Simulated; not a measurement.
CuC2S2:
```
CuC2S2
1.0
    8.75859     0.00000     0.00000
   -4.37930     7.58516     0.00000
    0.00000     0.00000    26.00000
C S Cu
6 6 3
Direct
  0.18596   0.09298   0.50000
  0.09298   0.18596   0.50000
  0.90702   0.09298   0.50000
  0.81404   0.90702   0.50000
  0.90702   0.81404   0.50000
  0.09298   0.90702   0.50000
  0.41501   0.20750   0.50000
  0.20750   0.41501   0.50000
  0.79250   0.20750   0.50000
  0.58499   0.79250   0.50000
  0.79250   0.58499   0.50000
  0.20750   0.79250   0.50000
  0.50000   0.00000   0.50000
  0.50000   0.50000   0.50000
  0.00000   0.50000   0.50000
```
The layer is periodic in x and y and isolated along z.

Relaxed with PBE.

Q: All from DFT-PBE with PAW potentials, unless another level is named. Give the electronic character.

A: metallic.

Q: Next, the work function?

A: 5.25 eV.

Space group P6/mmm (kagome M3C6X6-type). The layer was typed in or built on a layer type; whether it exists free-standing was not checked. It is flat by the symmetry kept. The cell was relaxed with PBE under the symmetry of its start; its stability against distortions is not shown here. The workflow began spin-polarised and lost its moments.

Potentials: the later of the program's two PAW sets.
